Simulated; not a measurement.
CaF2 (fluorite, Fm-3m) at seven volumes, DFT-LDA with PAW potentials, scaled uniformly. One row is withheld.

| V (Å³/atom) | P (GPa) | gap on the k-mesh (eV) |
|---|---|---|
| 11.454 | 11.84 | 8.01 |
| 11.831 | ? | ? |
| 12.209 | 3.30 | 7.59 |
| 12.586 | -0.01 | 7.40 |
| 12.964 | -2.81 | 7.22 |
| 13.342 | -5.18 | 7.04 |
| 13.719 | -7.18 | 6.88 |

Task: Fit the shown pressures and predict the withheld one.

Result: P = (3/2)B₀(x^(7/2) − x^(5/2))[1 + (3/4)(B′ − 4)(x − 1)] with x = (V₀/V)^(2/3). Least squares on the six rows gives V₀ = 12.585 Å³/atom, B₀ = 101 GPa, B′ = 4.57. At V = 11.831, x = 1.0420 and P = 7.19 GPa. The run itself gave 7.21 GPa.

Task: Do the same for the gap.

Result: A parabola in y = ln(V/V₀) gives E_g = 7.40 + (-6.2)y + (2)y² eV; at y = -0.0618 that is 7.80 eV. The run gave 7.79 eV.

Symmetry was held in the LDA relaxation.

Potentials: the earlier of the program's two PAW sets. The files were generated under PBE; for other functionals the program regenerates the frozen cores, and for LDA and PBEsol the local potential too.
